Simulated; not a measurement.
# LiBH4 and its competing phases

Computed with an electronic-structure code, DFT PBE, scalar-relativistic, plane waves, PAW. All cells share a 420 eV cutoff and Γ-centred k meshes spaced at most about 0.3 Å⁻¹ (2π included). No spin polarisation.

Formation energies are uncorrected and refer to the elements' standard structures at the same level (H₂ as a molecule).

All energies are static (0 K, no zero-point motion). With hydrogen, zero-point motion can shift formation energies by some tens of meV/atom.

The competitors are the elements and 6 reference phases of this chemical system (from databases or known types: B5H9, BH3, LiB, LiB3, LiBH4, LiH), relaxed at the same level; some compounds that the Crystallography Open Database lists (B3H4, B3H5, LiB5H5, LiB6H6) aren't among them, so the margin is a lower bound.

The candidate was reached from: a relaxed cell, shaken at random and relaxed again.

```yaml
crystal:
  lattice:
    - [6.83500, 0.00000, 0.00000]
    - [-2.43533, 6.45166, 0.00000]
    - [-1.80323, -3.20389, 5.84747]
  atoms:
    - { symbol: Li, position: [0.76085, 0.75048, 0.76178] }
    - { symbol: Li, position: [0.06336, 0.32897, 0.98560] }
    - { symbol: Li, position: [0.32813, 0.99308, 0.07560] }
    - { symbol: Li, position: [0.00747, 0.12017, 0.36196] }
    - { symbol: B, position: [0.64335, 0.97048, 0.02874] }
    - { symbol: B, position: [0.99082, 0.62135, 0.96182] }
    - { symbol: B, position: [0.34682, 0.35961, 0.32918] }
    - { symbol: B, position: [0.98353, 0.00778, 0.64245] }
    - { symbol: H, position: [0.55739, 0.75748, 0.90781] }
    - { symbol: H, position: [0.84494, 0.51157, 0.76294] }
    - { symbol: H, position: [0.53814, 0.53089, 0.45099] }
    - { symbol: H, position: [0.82520, 0.02392, 0.68718] }
    - { symbol: H, position: [0.84453, 0.07499, 0.05749] }
    - { symbol: H, position: [0.92822, 0.52315, 0.06896] }
    - { symbol: H, position: [0.19764, 0.41455, 0.34847] }
    - { symbol: H, position: [0.13738, 0.20679, 0.70445] }
    - { symbol: H, position: [0.53810, 0.05065, 0.93857] }
    - { symbol: H, position: [0.17592, 0.63583, 0.96281] }
    - { symbol: H, position: [0.32830, 0.29554, 0.13245] }
    - { symbol: H, position: [0.06843, 0.91833, 0.73965] }
    - { symbol: H, position: [0.64306, 0.00516, 0.21571] }
    - { symbol: H, position: [0.01685, 0.82078, 0.05955] }
    - { symbol: H, position: [0.33057, 0.20057, 0.37834] }
    - { symbol: H, position: [0.90101, 0.87790, 0.43748] }
```

Question: Is it stable, and against what?

Answer: Not the lowest form: another structure of the same formula lies lower. Its formation energy is -0.321 eV/atom. The lowest competing phase at this composition is this:

```
phase    space group             source  share of atoms  ΔE_f (eV/atom)
LiBH4  Pnma (No. 62)  Materials Project          1.0000          -0.338
```

The candidate lies 17 meV/atom above this phase. Its margin to the true hull is at least that. The candidate matches no cell in the subsets of the Crystallography Open Database and the Materials Project at hand. That margin is within the range where metastable phases are often made. Whether it is a true minimum wasn't tested by phonons.
